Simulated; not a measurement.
NaInSe2:
```
NaInSe2
1.0
    2.01894     1.16563     7.05681
   -2.01894     1.16563     7.05681
    0.00000    -2.33127     7.05681
Na Se In
1 2 1
Cartesian
  0.00000   0.00000  10.58522
  0.00000   0.00000   5.49964
  0.00000   0.00000  15.67080
  0.00000   0.00000   0.00000
```

Relaxed with PBE. Special points in fractions of this cell's reciprocal vectors: Γ (0.000, 0.000, 0.000); T (0.500, 0.500, 0.500); H2 (0.815, 0.185, 0.500); H0 (0.500, -0.185, 0.185); L (0.500, 0.000, 0.000); S0 (0.342, -0.342, 0.000); S2 (0.658, 0.000, 0.342); F (0.500, 0.000, 0.500).

Question: List the band energies nearest the valence-band maximum at these points for PBE in a plane-wave PAW code.

Answer: In eV from the valence-band maximum; about four levels below and three above (degenerate sets whole), none deeper than 8.9 eV; points with the same levels are listed once.

| k | below | above |
|---|---|---|
| Γ | -0.31 -0.31 -0.15 -0.15 | 0.98 3.37 5.44 5.44 |
| T | -0.38 -0.38 -0.07 -0.07 | 2.32 3.36 5.50 5.50 |
| H2 | -2.89 -2.40 -0.85 -0.78 | 2.27 4.59 5.79 |
| L | -2.01 -1.68 -1.10 -0.36 | 1.68 4.21 5.82 |
| S0 | -2.98 -2.44 -0.87 -0.79 | 2.30 4.89 5.44 |
| F | -1.75 -1.73 -0.40 -0.23 | 1.04 3.68 5.02 |

Space group R-3m. The workflow started from an entry of the Crystallography Open Database (COD). Whether it is the stable phase at ambient conditions was not checked. The PBE relaxation kept the symmetry of its start; its stability against distortions is not shown here. Scalar-relativistic: spin–orbit coupling is off unless named, which matters more the heavier the elements.

Potentials: the later of the program's two PAW sets.
